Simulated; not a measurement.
According to the unnamed program at the PBE level (PAW), K₃AuO in the anti-perovskite structure (Pm-3m) relaxes to a = 5.315 Å. Au has 12 nearest neighbours from 3.76 Å (cuboctahedral); O has 6 nearest neighbours from 2.66 Å (octahedral). Against the elements it lies at -0.74 eV/atom, with no fitted shifts.

The Kohn–Sham gap is 0.56 eV (indirect). The valence maximum lies at Γ and the conduction minimum at X (3 equivalent valleys).

The workflow started from a Materials Project entry (that database holds measured and hypothetical structures alike); the Crystallography Open Database files this formula in space group No. 221, but the cells were not matched. Its standing as an ambient phase is unchecked. The cell was relaxed with PBE under the symmetry of its start; whether a distortion lowers the energy is not shown. The references are the lowest solids computed at this level, not always the standard phases (solids in place of the gases). Scalar-relativistic: spin–orbit coupling is off unless named, which matters more the heavier the elements.

Potentials: the later of the program's two PAW sets.
